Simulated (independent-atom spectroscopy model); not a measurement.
**CaCeV₂O₈: electron backscattering and penetration**

Material: CaCeV₂O₈, density 3.978 g/cm³ (from a DFT-relaxed cell). Monte Carlo simulation with 6000 electron tracks, free-atom Dirac elastic cross sections and the Joy-Luo stopping power; no straggling, secondaries or channelling.

Input settings:

```yaml
task: "sem"
elements: ["Ca", "Ce", "V", "O"]
counts: [1, 1, 2, 8]
density: 3.978   # g/cm^3
beam_energy: [5, 30, 50]   # keV
tilt: 0   # deg
```

Beam tilt 0° from the normal.

```csv
beam (keV),backscatter coefficient,mean exit energy / beam energy,depth holding 99 % of tracks (nm),median deposition depth (nm),radius holding 90 % of exits (nm)
5,0.25,0.68,240,78,130
30,0.27,0.67,4500,1500,2700
50,0.28,0.68,11000,3400,6100
```

Run: 3.0 s of CPU time on 1 thread of Intel(R) Xeon(R) Processor @ 2.60GHz (shared host), peak memory 0.87 GiB.
